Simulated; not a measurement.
ZrO$_{2}$ (space group Pnma)

```
ZrO2
1.0
    7.58045     0.00000     0.00000
    0.00000     3.39862     0.00000
    0.00000     0.00000     5.34845
Zr O
4 8
Direct
  0.83070   0.25000   0.14527
  0.16930   0.75000   0.85473
  0.66930   0.75000   0.64527
  0.33070   0.25000   0.35473
  0.11057   0.25000   0.10707
  0.88943   0.75000   0.89293
  0.38943   0.75000   0.60707
  0.61057   0.25000   0.39293
  0.35855   0.75000   0.12794
  0.64145   0.25000   0.87206
  0.14145   0.25000   0.62794
  0.85855   0.75000   0.37206
```

A phonon eigenvector at Γ is frozen into this cell: atom i moves by Q times the vector below, so Q is the largest atomic displacement, in Å. The cell is held.

```csv
atom,x,y,z
Zr1,0.000,-1.000,0.000
Zr2,0.000,1.000,0.000
Zr3,0.000,1.000,0.000
Zr4,0.000,-1.000,0.000
O5,0.000,-0.056,0.000
O6,0.000,0.056,0.000
O7,0.000,0.056,0.000
O8,0.000,-0.056,0.000
O9,0.000,-0.468,0.000
O10,0.000,0.468,0.000
O11,0.000,0.468,0.000
O12,0.000,-0.468,0.000
```

Calculation: LDA (plane waves to 420 eV, PAW, scalar-relativistic). k mesh 4×8×5 (Γ-centred), Fermi-Dirac smearing 0.05 eV. Energies are smeared free energies. This structure of ZrO2 comes from the Materials Project and wasn't matched to a measured cell, so whether it has been observed is unchecked; the measured ambient cells at hand have space group No. 14 or 29 or 137 or 225. ZrO2 is run without spin polarisation. ZrO2 was relaxed with its symmetry unable to fall. The zero of ΔE is the undisplaced structure.

The scan covers Q from -0.100 to 0.100 Å in 13 points.

Question: Which space group does the distorted structure have?

Answer: P2_1/c (No. 14), lowered from Pnma.

Question: Is the energy the same for equal positive and negative displacements?

Answer: Even: the same for both signs.

Question: What is the energy change at Q = 0.100 Å?

Answer: 213.4 meV/cell.

Question: What harmonic wavenumber does the curvature at Q = 0 give?

Answer: 175 cm⁻¹.

(For displaced atoms, the force is minus the slope of the energy, and its curvature is a force constant, which sets phonon frequencies.)
